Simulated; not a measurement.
A starting guess for SiGe:

```xyz
4
Lattice="1.9597 1.1315 6.4005 -1.9597 1.1315 6.4005 0.0000 -2.2629 6.4005" Properties=species:S:1:pos:R:3 pbc="T T T"
Si     0.0000     0.0000    18.0014
Si     0.0000     0.0000     1.2001
Ge     0.0000     0.0000     8.4007
Ge     0.0000     0.0000    10.8009
```

**Question.** What pressure and largest force component does plane-wave PAW PBE find here?

**Answer.** 2.5 GPa and 0.54 eV/Å.

**Question.** Cell and atoms are relaxed under the start's symmetry. What changes?

**Answer.** The volume grows by 3.2 % and the energy changes by -13 meV/atom; space group R-3m. Structure at the end of this first relaxation, on a coarse k-mesh:
```xyz
4
Lattice="1.9815 1.1440 6.4584 -1.9815 1.1440 6.4584 0.0000 -2.2881 6.4584" Properties=species:S:1:pos:R:3 pbc="T T T"
Si     0.0000     0.0000    18.1947
Si     0.0000     0.0000     1.1806
Ge     0.0000     0.0000     8.4422
Ge     0.0000     0.0000    10.9330
```

The start of the workflow was typed in or built on a structure type; neither database checked (COD, Materials Project) lists it. Its standing as an ambient phase is unchecked. The cell was relaxed with PBE under the symmetry of its start; its stability against distortions is not shown here.

Potentials: the later of the program's two PAW sets.
